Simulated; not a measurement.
WS$_{2}$:
```yaml
crystal:
  lattice:
    - [3.15411, 0.00000, 0.00000]
    - [-1.57705, 2.73154, 0.00000]
    - [0.00000, 0.00000, 12.14106]
  atoms:
    - { symbol: W, position: [0.33333, 0.66667, 0.75000] }
    - { symbol: W, position: [0.66667, 0.33333, 0.25000] }
    - { symbol: S, position: [0.33333, 0.66667, 0.12030] }
    - { symbol: S, position: [0.66667, 0.33333, 0.87970] }
    - { symbol: S, position: [0.66667, 0.33333, 0.62030] }
    - { symbol: S, position: [0.33333, 0.66667, 0.37970] }
```

Relaxed with PBE+D3(BJ).

Problem. Give charges and volumes of the independent atoms from Bader basins, PBE+D3(BJ) (plane waves, PAW).

Solution. 

```csv
atom,Bader charge (e),Bader volume (Å³)
W1,+1.36,12.85
S3,-0.68,19.72
```

Space group P6_3/mmc. Symmetry was held in the PBE+D3(BJ) relaxation; phonons on a q-mesh show no instability. No spin polarisation was allowed. Spin–orbit coupling is left out wherever it is not named.

Potentials: the later of the program's two PAW sets.
